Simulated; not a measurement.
TiPbO3:
Space group P4mm (No. 99); a = 3.8605 Å, b = 3.8605 Å, c = 4.2594 Å, α = 90.00°, β = 90.00°, γ = 90.00°

```tsv
atom	site	symmetry	x	y	z
Ti	1b	4mm	0.5000	0.5000	0.4658
Pb	1a	4mm	0.0000	0.0000	0.0059
O	1b	4mm	0.5000	0.5000	0.8794
O	2c	2mm.	0.0000	0.5000	0.3774
```

Relaxed with PBEsol.

Q: Which orbitals make up the states near the band edges in PBEsol in a plane-wave PAW code?

A: Top 1 eV of the valence band: O 2p 74 %, Pb 6s 17 %. Bottom 1 eV of the conduction band: Ti 3d 84 %, O 2p 9 %. Projections are on Löwdin-orthogonalised atomic valence shells; empty p or d shells of many metals are not among them.

Q: Tabulate the density of states.

A: States/eV per cell of 5 atoms, in 0.25 eV bins, energy from the valence-band maximum.

| E (eV) | total | O 2p | Ti 3d | Pb 6p |
|---|---|---|---|---|
| -7.87 | 0.26 | 0.09 | 0.03 | 0.00 |
| -7.62 | 3.36 | 1.00 | 0.24 | 0.05 |
| -7.37 | 3.04 | 0.88 | 0.16 | 0.04 |
| -7.12 | 0.79 | 0.21 | 0.02 | 0.00 |
| -6.87 | 0.36 | 0.09 | 0.01 | 0.00 |
| -6.62 | 0.17 | 0.04 | 0.00 | 0.00 |
| -6.37 | 0.02 | 0.00 | 0.00 | 0.00 |
| -6.12 | 0.00 | 0.00 | 0.00 | 0.00 |
| -5.87 | 0.00 | 0.00 | 0.00 | 0.00 |
| -5.62 | 0.00 | 0.00 | 0.00 | 0.00 |
| -5.37 | 0.24 | 0.14 | 0.04 | 0.05 |
| -5.12 | 1.29 | 0.82 | 0.23 | 0.20 |
| -4.87 | 3.74 | 2.56 | 0.60 | 0.31 |
| -4.62 | 3.92 | 2.71 | 0.66 | 0.31 |
| -4.37 | 3.80 | 2.67 | 0.65 | 0.31 |
| -4.12 | 5.17 | 3.75 | 0.79 | 0.44 |
| -3.87 | 4.30 | 3.04 | 0.73 | 0.30 |
| -3.62 | 4.52 | 3.21 | 0.71 | 0.27 |
| -3.37 | 3.06 | 2.23 | 0.48 | 0.15 |
| -3.12 | 2.48 | 1.86 | 0.35 | 0.10 |
| -2.87 | 4.72 | 3.72 | 0.54 | 0.16 |
| -2.62 | 4.06 | 3.22 | 0.47 | 0.12 |
| -2.37 | 2.98 | 2.34 | 0.30 | 0.08 |
| -2.12 | 5.91 | 4.98 | 0.44 | 0.09 |
| -1.87 | 5.06 | 4.43 | 0.30 | 0.08 |
| -1.62 | 4.01 | 3.53 | 0.18 | 0.09 |
| -1.37 | 4.48 | 3.84 | 0.16 | 0.14 |
| -1.12 | 3.45 | 2.90 | 0.10 | 0.10 |
| -0.87 | 3.17 | 2.38 | 0.12 | 0.11 |
| -0.62 | 1.23 | 0.91 | 0.03 | 0.05 |
| -0.37 | 0.32 | 0.20 | 0.01 | 0.02 |
| -0.12 | 0.09 | 0.06 | 0.00 | 0.00 |
| 0.13 | 0.00 | 0.00 | 0.00 | 0.00 |
| 0.38 | 0.00 | 0.00 | 0.00 | 0.00 |
| 0.63 | 0.00 | 0.00 | 0.00 | 0.00 |
| 0.88 | 0.00 | 0.00 | 0.00 | 0.00 |
| 1.13 | 0.00 | 0.00 | 0.00 | 0.00 |
| 1.38 | 0.00 | 0.00 | 0.00 | 0.00 |
| 1.63 | 0.02 | 0.00 | 0.02 | 0.00 |
| 1.88 | 0.42 | 0.02 | 0.40 | 0.00 |
| 2.13 | 0.59 | 0.04 | 0.53 | 0.01 |
| 2.38 | 0.83 | 0.08 | 0.69 | 0.04 |
| 2.63 | 2.18 | 0.24 | 1.72 | 0.15 |
| 2.88 | 4.70 | 0.57 | 3.57 | 0.37 |
| 3.13 | 8.11 | 1.13 | 6.03 | 0.72 |
| 3.38 | 5.92 | 1.02 | 4.25 | 0.49 |
| 3.63 | 1.90 | 0.35 | 1.19 | 0.26 |
| 3.88 | 0.74 | 0.10 | 0.20 | 0.31 |
| 4.13 | 1.16 | 0.16 | 0.32 | 0.47 |
| 4.38 | 2.19 | 0.31 | 0.71 | 0.81 |
| 4.63 | 3.19 | 0.52 | 1.28 | 0.95 |
| 4.88 | 2.68 | 0.50 | 1.20 | 0.67 |
| 5.13 | 2.39 | 0.49 | 0.94 | 0.70 |
| 5.38 | 2.86 | 0.67 | 0.86 | 1.07 |
| 5.63 | 5.27 | 1.21 | 1.53 | 2.12 |
| 5.88 | 2.67 | 0.61 | 0.75 | 1.10 |
| 6.13 | 4.77 | 0.97 | 1.11 | 2.34 |
| 6.38 | 5.01 | 1.04 | 0.97 | 2.72 |

Symmetry was held in the PBEsol relaxation. No spin polarisation was allowed. Spin–orbit coupling is left out wherever it is not named.

Potentials: the later of the program's two PAW sets.
